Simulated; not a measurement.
LaN (rock salt, Fm-3m) at seven volumes, PBEsol (plane waves, PAW), scaled uniformly. One row is withheld.

```tsv
V (Å³/atom)	P (GPa)
16.472	14.36
17.015	8.91
17.558	4.30
18.101	0.03
18.644	?
19.187	-6.73
19.730	-9.45
```

Question: Fit the shown pressures and predict the withheld one.

Answer: Third-order Birch–Murnaghan: P = (3/2)B₀(x^(7/2) − x^(5/2))[1 + (3/4)(B′ − 4)(x − 1)] with x = (V₀/V)^(2/3). Least squares on the six rows gives V₀ = 18.112 Å³/atom, B₀ = 128.5 GPa, B′ = 3.46. At V = 18.644, x = 0.9809 and P = -3.54 GPa. The run itself gave -3.62 GPa.

The start of the workflow was typed in or built on a structure type; the Crystallography Open Database files this formula in space group No. 225, but the cells were not matched. Whether it is the stable phase at ambient conditions was not checked. The cell was relaxed with PBEsol under the symmetry of its start. At this level the phase is dynamically unstable (imaginary phonons). Spin–orbit coupling is left out wherever it is not named.

Potentials: the later of the program's two PAW sets.
